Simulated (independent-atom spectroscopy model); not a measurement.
**X-ray reflectivity of B₄C / Si**

Simulated: specular X-ray reflectivity by Parratt recursion with Névot-Croce roughness and Henke factors; no beam divergence or background; θ is the grazing angle of incidence, not 2θ. Photon energy 8047.8 eV; layers from the top.

| layer | density (g/cm³) | thickness (nm) | roughness of its top (nm) |
| --- | --- | --- | --- |
| B₄C | 2.39 | 3.59 | 0.72 |
| Si | 2.33 | substrate | 0.14 |

```
θ (°)  log₁₀ R
  0.1     0.00
 0.15    -0.01
  0.2    -0.03
 0.25    -0.85
  0.3    -1.43
 0.35    -1.83
  0.4    -2.16
 0.45    -2.43
  0.5    -2.68
 0.55    -2.90
  0.6    -3.10
 0.65    -3.29
  0.7    -3.47
 0.75    -3.63
  0.8    -3.78
 0.85    -3.92
  0.9    -4.05
 0.95    -4.17
    1    -4.29
 1.05    -4.40
  1.1    -4.51
 1.15    -4.62
  1.2    -4.73
 1.25    -4.84
  1.3    -4.95
 1.35    -5.07
  1.4    -5.20
 1.45    -5.33
  1.5    -5.47
 1.55    -5.61
  1.6    -5.77
 1.65    -5.94
  1.7    -6.12
 1.75    -6.31
  1.8    -6.51
 1.85    -6.72
  1.9    -6.93
 1.95    -7.13
    2    -7.28
 2.05    -7.36
  2.1    -7.39
 2.15    -7.39
  2.2    -7.38
 2.25    -7.38
  2.3    -7.39
 2.35    -7.42
  2.4    -7.46
 2.45    -7.51
  2.5    -7.58
 2.55    -7.66
  2.6    -7.74
 2.65    -7.84
  2.7    -7.95
 2.75    -8.06
  2.8    -8.17
 2.85    -8.28
  2.9    -8.39
 2.95    -8.48
    3    -8.55
 3.05    -8.60
```

The reflectivity stays below one half from 0.25° on. Away from its ends the grid shows no minima deeper than 0.02 in log₁₀ R, and log₁₀ R is -8.6 at 3.05°.
